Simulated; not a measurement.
# BaS$_{2}$: from a starting cell to a relaxed one

The start is a relaxed BaS2 cell with every coordinate shifted by Gaussian noise of σ = 0.1 Å. The structure is fully relaxed (lattice and positions, P = 0) with PBE (plane waves to 420 eV, PAW, scalar-relativistic). The first steps use a coarse 6×6×3 k-mesh.

Input geometry:
```
BaS2
1.0
    4.65890    -2.40332     0.00000
    4.65890     2.40332     0.00000
   -4.27146     0.00000     8.02889
Ba S
2 4
Direct
  0.15477   0.84184   0.74802
  0.81056   0.15504   0.25444
  0.49114   0.19485   0.46775
  0.53826   0.79403   0.52295
  0.78124   0.49054   0.00513
  0.18977   0.49997   0.96484
```

**Question.** Which atoms feel the largest initial force, and how large is it?

**Answer.** 1.65 eV/Å, on S6 (atoms numbered as listed).

**Question.** By how much does the energy per atom fall from start to end?

**Answer.** 0.076 eV/atom.

It ends as:

```cif
data_Ba4S8
_chemical_formula_sum 'Ba4 S8'
_space_group_name_H-M_alt 'C2/c'
_space_group_IT_number 15
_space_group_name_Hall '-C 2yc'
_cell_length_a 9.31584
_cell_length_b 4.80743
_cell_length_c 9.09206
_cell_angle_alpha 90.000
_cell_angle_beta 117.981
_cell_angle_gamma 90.000
loop_
_atom_site_label
_atom_site_type_symbol
_atom_site_symmetry_multiplicity
_atom_site_Wyckoff_symbol
_atom_site_fract_x
_atom_site_fract_y
_atom_site_fract_z
_atom_site_occupancy
Ba1 Ba 4 e 0.00000 0.13994 0.75000 1
S1 S 8 f 0.16072 0.64370 0.02072 1
```
(The calculation used a cell of 6 atoms; values per cell refer to that cell.)

Final values are on a 8×8×4 k-mesh of the relaxed cell. The relaxed cell holds bonded S–S pairs (2.13 Å). No spin polarisation in the result.
